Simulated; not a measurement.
A run. Input:

Input:
```yaml
crystal:
  lattice:
    - [0.0, 2.0363343106, 2.0363343106]
    - [2.0363343106, 0.0, 2.0363343106]
    - [2.0363343106, 2.0363343106, 0.0]
  atoms:
    - { symbol: Ag, position: [0.0, 0.0, 0.0] }
kpoints:
  mp_grid: { grid: [17, 17, 17] }
  band_path:
    path:
      - [[0.0, 0.0, 0.0], [0.5, 0.0, 0.5], [0.625, 0.25, 0.625]]  # Γ-X-U
      - [[0.375, 0.375, 0.75], [0.0, 0.0, 0.0], [0.5, 0.5, 0.5], [0.5, 0.25, 0.75], [0.5, 0.0, 0.5]]  # K-Γ-L-W-X
    npoints: 18
basis: { xc_grid: 2 }
hamiltonian:
  xc: pbe
  dispersion: d3bj
  pseudopotentials: { kind: paw }
scf:
  n_extra_bands: 8
  convergence: { dr2_threshold: 0.0000000001 }
  occupations: { method: gaussian, width: 0.1 }
checkpoint: { write: metal.run }
output:
  forces: true
  stress: true
  eigenvalues: true
  cutoff_correction: 700 eV
  dos:
    e_range: [-15.0, 12.0]
    de: 0.05
    nscf_kmesh: { grid: [26, 26, 26] }
    projected: { site_lists: { cell: [Ag] } }
```

Output (shortened):

```
Pseudopotential: Ag, paw, valence charge 19
Functional definition: PBE
Crystal: 1 atoms, lattice volume = 16.888 Å³
Basis set: ecut = 420 eV, 331 PW (Γ), exchange–correlation on 40×40×40 points (8 copies of the dense FFT grid, shifted against one another)
Bands: 18, of which v1, the nominal top of the filled ones, is band 10 counted from 1 (9 counted from 0)
Symmetry: 48 space group operations
Space group: Fm-3m (ITA 225), of the structure as read, at distance tolerance 2.6e-5 Å
k-points: 165 of 4913
SCF iter   1: F=—  HF=-7591.129194 eV  |F-HF|=—  |Δ(HF+E_count)|=         —  Δρ=9.73e-4  dr2=5.96e-5  ethr=1.77e-3  ⟨swp⟩=4.8  Hψ=13983  notcnv=0  defer=69
preconditioner: auto → none
SCF iter   2: F=—  HF=-7591.129194 eV  |F-HF|=—  |Δ(HF+E_count)|=   4.08e-8  Δρ=7.28e-4  dr2=4.78e-5  ethr=3.14e-7  ⟨swp⟩=2.1  Hψ=5460  notcnv=0  defer=122
SCF iter   3: F=—  HF=-7591.129205 eV  |F-HF|=—  |Δ(HF+E_count)|=   1.11e-5  Δρ=4.42e-4  dr2=1.20e-5  ethr=2.52e-7  ⟨swp⟩=1.4  Hψ=2731  notcnv=0  defer=122
SCF iter   4: F=—  HF=-7591.129217 eV  |F-HF|=—  |Δ(HF+E_count)|=   1.22e-5  Δρ=2.19e-4  dr2=1.02e-6  ethr=6.33e-8  ⟨swp⟩=2.2  Hψ=3292  notcnv=0  defer=122
SCF iter   5: F=—  HF=-7591.129216 eV  |F-HF|=—  |Δ(HF+E_count)|=   1.10e-6  Δρ=1.46e-4  dr2=3.52e-6  ethr=5.38e-9  ⟨swp⟩=2.0  Hψ=3988  notcnv=0  defer=122
SCF iter   6: F=—  HF=-7591.129215 eV  |F-HF|=—  |Δ(HF+E_count)|=   6.65e-7  Δρ=8.36e-5  dr2=1.16e-6  ethr=5.38e-9  ⟨swp⟩=2.2  Hψ=3286  notcnv=0  defer=122
SCF iter   7: F=—  HF=-7591.129215 eV  |F-HF|=—  |Δ(HF+E_count)|=   2.30e-7  Δρ=4.62e-5  dr2=3.55e-7  ethr=5.38e-9  ⟨swp⟩=1.0  Hψ=2403  notcnv=0  defer=122
SCF iter   8: F=—  HF=-7591.129215 eV  |F-HF|=—  |Δ(HF+E_count)|=   9.93e-8  Δρ=5.49e-6  dr2=5.10e-9  ethr=1.87e-9  ⟨swp⟩=2.5  Hψ=3338  notcnv=0  defer=122
SCF iter  10: F=-7591.129215 eV  HF=-7591.129215 eV  |F-HF|=5.46e-12  |Δ(HF+E_count)|=  3.37e-11  Δρ=8.05e-8  dr2=1.05e-12  ethr=1.00e-12  ⟨swp⟩=7.2  Hψ=10943  notcnv=0
SCF 1 converged in 10 iterations: F = -7591.129215 eV  dr2 = 1.05e-12
NSCF: frozen V_eff on 110 k-points
NSCF: frozen V_eff on 511 k-points
SCF converged after 10 iterations
Free energy (F): -7591.129215 eV
Harris-Foulkes:  -7591.129215 eV  (|F-HF|=5.46e-12)
Internal energy: -7591.126934 eV  (E = F + TS)
E sigma→0 (E₀):  -7591.128075 eV
Entropy (-TS):   -0.002281 eV (-2.281 meV/atom)
Estimated correction to a cutoff of 700 eV: -0.001879 eV
Fermi energy:    17.695858 eV
--- Per-component energies (eV) ---
  E_band       = -230.434687
  E_kinetic    = 527.696626
  E_local      = -2178.634959  (includes V_loc(G=0)·N_el)
  E_nonlocal   = 79.819866
  E_hartree    = 993.615775
  E_xc         = -185.172340
  E_vxc        = -235.324113  (∫ρ·V_xc dr)
  E_paw        = -3901.844610  (= ΣΔE_a)
  E_vpaw       = -411.224045  (= ΣTr[D̂ρ^β])
  E_aug_tail   = 0.000325  (compensation charges beyond the density's cutoff)
  E_ewald      = -2926.012701
  E_disp       = -0.594915  (pairwise vdW)
  E_smearing   = -0.002281  (= −TS)
  E_closure    = 0.000000  (closes the sum)
  Σ components = -7591.129215   (vs F -7591.129215, Δ=0.00e0)
  [band-id]    e_kinetic+e_local+e_nonlocal+2·e_hartree+e_vxc+e_vpaw+e_augmentation_tail = -230.434752   (vs E_band -230.434687, Δ=-6.44e-5)
--- Forces (eV/Å), atoms counted from 1 ---
  atom   1  Ag     0.00000000     0.00000000     0.00000000
  max |Σ_I F_I| component: 0.0 eV/Å
--- Stress (GPa, compression-positive) ---
       -0.000961       0.000000       0.000000
        0.000000      -0.000961       0.000000
        0.000000       0.000000      -0.000961
  P = ⅓ Tr σ = -0.0010 GPa (-0.010 kbar)
--- Band table (eV; the first three rows and the last of 165) ---
  k-point 0: bands = ["-74.4092", "-37.7969", "-37.7969", "-37.7969", "9.7318", "12.7611", "12.7611", "12.7611", "13.8175", "13.8175", "33.4876", "37.1230", "37.1230", "37.1230", "42.1069", "43.0599", "43.0599", "43.0599"]
  k-point 1: bands = ["-74.4086", "-37.8027", "-37.7978", "-37.7978", "9.8413", "12.7352", "12.7919", "12.7919", "13.8055", "13.8055", "33.5165", "36.2286", "37.1766", "37.1766", "42.1307", "42.9133", "42.9133", "43.4648"]
  k-point 2: bands = ["-74.4069", "-37.8193", "-37.8003", "-37.8003", "10.1559", "12.6772", "12.8703", "12.8703", "13.7837", "13.7837", "33.2328", "34.7802", "37.3088", "37.3088", "41.1618", "42.4253", "42.4253", "45.4619"]
  k-point 164: bands = ["-74.3853", "-37.9159", "-37.9056", "-37.8618", "11.8595", "12.3432", "12.6112", "13.8342", "14.8170", "22.6954", "24.0036", "24.9597", "26.1123", "39.7293", "40.2416", "42.4940", "46.0482", "50.2858"]
```

Cost: about 9 core-seconds (a rough figure) on shared cores.

Symmetry was held in the PBE+D3(BJ) relaxation. No spin polarisation was allowed. The pairwise dispersion correction was not fitted to metals. Scalar-relativistic: spin–orbit coupling is off unless named, which matters more the heavier the elements.

Potentials: the later of the program's two PAW sets.

The program is a plane-wave DFT code.
